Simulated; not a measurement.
Monolayer Ti$_{2}$CH$_{2}$O$_{2}$ (M2XT2 MXene (fcc sites)-type, P-3m1 in the vacuum cell, 7 atoms) under equal strain ε along x and y, atoms relaxed, r²SCAN+D4 (plane waves, PAW). Strained cells keep size and symmetry, so buckling is not allowed; words on stability below refer to the unstrained layer.

| ε (%) | tension xx (N/m) |
|---|---|
| -4 | -12.48 |
| -2 | -5.65 |
| 0 | -0.01 |
| 2 | ? |
| 4 | 8.67 |

Question: Fit the shown tensions and predict the withheld one.

Answer: A parabola gives σ = 0.04 + 263.9ε + (-1212)ε² N/m, whose slope estimates C11 + C12. At ε = 0.02 that is 4.83 N/m. The run itself gave 4.54 N/m.

The layer was typed in or built on a layer type; whether it exists free-standing was not checked. The r²SCAN+D4 relaxation kept the symmetry of its start; whether a distortion lowers the energy is not shown. No spin polarisation was allowed.

Potentials: the later of the program's two PAW sets.
